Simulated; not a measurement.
LiTaO₃ (LiNbO3 type, space group R3c)

```xyz
10
Lattice="2.5959 1.4987 4.6407 -2.5959 1.4987 4.6407 0.0000 -2.9975 4.6407" Properties=species:S:1:pos:R:3 pbc="T T T"
Li     0.0000     0.0000     9.8243
Li     0.0000     0.0000     2.8633
Ta     0.0000     0.0000    13.7518
Ta     0.0000     0.0000     6.7908
O     -0.6322     1.4571     8.1503
O      1.5780    -0.1810     8.1503
O     -0.9457    -1.2761     8.1503
O      1.0179     1.3178     5.8299
O      0.6322    -1.5404     5.8299
O     -1.6502     0.2227     5.8299
```

The atoms are displaced by Q × the pattern below (from a DFPT mode at Γ, largest move 1; Q in Å), at fixed cell. It is one choice among 2 degenerate patterns.

```csv
atom,x,y,z
Li1,-0.476,-0.879,0.000
Li2,-0.476,0.879,0.000
Ta3,0.032,0.043,0.000
Ta4,0.032,-0.043,0.000
O5,-0.010,0.026,0.072
O6,-0.148,-0.071,0.014
O7,0.005,-0.142,-0.086
O8,-0.148,0.071,-0.014
O9,-0.010,-0.026,-0.072
O10,0.005,0.142,0.086
```

Calculation: PBE (plane waves to 420 eV, PAW, scalar-relativistic). k mesh 8×8×8 (Γ-centred), Fermi-Dirac smearing 0.05 eV. LiTaO3 is run without spin polarisation. LiTaO3 was relaxed with its symmetry unable to fall. Spin-orbit coupling is left out, though Ta is heavy.

At one point of the scan the forces (eV/Å) are:

| atom | Fx | Fy | Fz |
|---|---|---|---|
| Li1 | -0.638 | -1.311 | -0.276 |
| Li2 | -0.376 | 0.603 | -0.095 |
| Ta3 | 0.532 | 1.030 | -0.036 |
| Ta4 | 0.901 | -0.947 | -0.049 |
| O5 | 0.062 | 0.114 | 0.197 |
| O6 | -0.370 | -0.249 | 0.084 |
| O7 | -0.099 | -0.091 | -0.120 |
| O8 | -0.256 | 0.053 | 0.003 |
| O9 | -0.091 | -0.014 | -0.102 |
| O10 | 0.336 | 0.814 | 0.392 |

Task: Which point is it?
(A) Q = -0.093 Å
(B) Q = -0.187 Å
(C) Q = -0.233 Å
(D) Q = -0.280 Å

Result: D, Q = -0.280 Å

(A displaced cell: forces are minus the slopes of the energy, force constants its curvatures, and phonons follow from these.)
